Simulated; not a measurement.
HfGe$_{2}$:
Space group Cmcm (No. 63); a = 3.8339 Å, b = 14.9685 Å, c = 3.7941 Å, α = β = γ = 90.00°

```csv
atom,site,symmetry,x,y,z
Hf,4c,m2m,0.0000,0.1048,0.7500
Ge,4c,m2m,0.0000,0.5612,0.2500
Ge,4c,m2m,0.0000,0.2503,0.2500
```
(The calculation used a cell of 6 atoms; values per cell refer to that cell.)

Relaxed with PBE.

**Question.** Which orbitals make up the states near the Fermi level in plane-wave PAW PBE?

**Answer.** Within 0.5 eV of the Fermi level: Hf 5d 47 %, Ge 4p 39 %, Ge 4s 9 %. Projections are on Löwdin-orthogonalised atomic valence shells; empty p or d shells of many metals are not among them.

**Question.** Tabulate the density of states.

**Answer.** States/eV per cell of 6 atoms, in 0.25 eV bins, energy from the Fermi level.

```csv
E (eV),total,Hf 5d,Ge 4p,Ge 4s
-7.85,1.66,0.29,0.27,1.03
-7.60,1.31,0.23,0.21,0.82
-7.35,1.22,0.18,0.25,0.73
-7.10,0.93,0.13,0.21,0.56
-6.85,0.79,0.09,0.20,0.46
-6.60,0.39,0.05,0.10,0.23
-6.35,0.27,0.04,0.07,0.15
-6.10,0.47,0.08,0.20,0.14
-5.85,0.97,0.15,0.53,0.18
-5.60,1.65,0.26,1.01,0.19
-5.35,2.03,0.33,1.25,0.21
-5.10,2.07,0.35,1.32,0.20
-4.85,2.04,0.36,1.28,0.23
-4.60,1.99,0.38,1.24,0.22
-4.35,2.13,0.44,1.35,0.16
-4.10,2.47,0.52,1.56,0.18
-3.85,2.49,0.52,1.61,0.18
-3.60,2.60,0.56,1.71,0.18
-3.35,3.28,0.77,2.16,0.19
-3.10,4.50,1.25,2.90,0.19
-2.85,4.65,1.44,2.89,0.16
-2.60,4.72,1.78,2.66,0.14
-2.35,4.54,1.91,2.41,0.10
-2.10,4.29,1.90,2.17,0.12
-1.85,4.20,1.99,1.96,0.15
-1.60,3.37,1.66,1.49,0.13
-1.35,2.45,1.23,1.06,0.10
-1.10,2.14,1.11,0.87,0.09
-0.85,1.94,1.04,0.75,0.09
-0.60,1.41,0.76,0.54,0.07
-0.35,1.45,0.75,0.57,0.08
-0.10,1.23,0.56,0.44,0.17
0.15,2.02,0.94,0.77,0.20
0.40,2.79,1.27,1.12,0.23
0.65,2.12,1.05,0.75,0.18
0.90,3.00,1.68,0.86,0.24
1.15,3.47,1.83,0.94,0.31
1.40,3.78,2.04,0.91,0.36
1.65,4.53,2.38,1.08,0.52
1.90,4.16,2.19,1.01,0.47
2.15,4.64,2.58,1.07,0.42
2.40,5.14,2.87,1.19,0.41
2.65,5.67,3.24,1.21,0.43
2.90,5.13,3.14,0.98,0.40
3.15,6.08,3.64,1.22,0.54
3.40,4.51,2.36,1.08,0.42
3.65,4.53,2.29,1.11,0.43
3.90,4.81,2.22,1.37,0.33
4.15,4.49,1.85,1.51,0.26
4.40,4.47,1.63,1.63,0.26
```

The workflow started from a Materials Project entry (that database holds measured and hypothetical structures alike); the Crystallography Open Database files this formula in space group No. 63, but the cells were not matched. Its standing as an ambient phase is unchecked. The cell was relaxed with PBE under the symmetry of its start; whether a distortion lowers the energy is not shown. No spin polarisation was allowed. Spin–orbit coupling is left out wherever it is not named.

Potentials: the earlier of the program's two PAW sets.
